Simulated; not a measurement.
**Property card for Ga**

Ga:
```cif
data_Ga2
_chemical_formula_sum 'Ga2'
_space_group_name_H-M_alt 'P 1'
_space_group_IT_number 1
_cell_length_a 2.73516
_cell_length_b 3.28608
_cell_length_c 4.21198
_cell_angle_alpha 90.000
_cell_angle_beta 108.734
_cell_angle_gamma 90.000
loop_
_space_group_symop_operation_xyz
  'x, y, z'
loop_
_atom_site_label
_atom_site_type_symbol
_atom_site_fract_x
_atom_site_fract_y
_atom_site_fract_z
_atom_site_occupancy
Ga1 Ga 0.86139 0.25000 0.23270 1
Ga2 Ga 0.13861 0.75000 0.76730 1
```

Space group P2_1/m (No. 11); conventional cell a = 2.7352 Å, b = 3.2861 Å, c = 4.2120 Å, α = γ = 90.00°, β = 108.73°.

Method: plane-wave PAW PBEsol. Geometry: relaxed at this level of theory. Other levels are named where they apply.

Cell and energy:

Volume per atom: 17.93 Å³
Density: 6.46 g/cm³

Electronic structure:

- Electronic character: metallic (no gap)
- Density of states at the Fermi level: 0.33 states/eV per atom (mean over ±0.08 eV)
- Gap with spin–orbit coupling: none (metallic)

Mechanics:

- Bulk modulus (Birch–Murnaghan fit) = 60.6 GPa
- Pressure derivative B′ = 5.1

Phonons:

Highest zone-centre frequency: 192 cm^-1
Zone-centre stability: no imaginary mode at Γ

The first step of the workflow began from a Materials Project structure, measured or hypothetical; the Crystallography Open Database files this formula in space group No. 63, but the cells were not matched. It is not the phase usual at ambient conditions (space group No. 64). The cell lies within 0.15 Å of space group Cmcm, so the lower symmetry may be a remainder of the relaxation. The cell keeps a stress of up to 0.2 GPa. The PBEsol relaxation kept the symmetry of its start. As this level gives no gap, phonon frequencies hold no LO–TO term and depend on the k-mesh and smearing (Fermi–Dirac, 0.1 eV here). Axis ratios of metals converge slowly with the k-mesh, so a and c are less sure than the volume. Scalar-relativistic: spin–orbit coupling is off unless named, which matters more the heavier the elements.

Potentials: the earlier of the program's two PAW sets. The files were generated under PBE; for other functionals the program regenerates the frozen cores, and for LDA and PBEsol the local potential too.
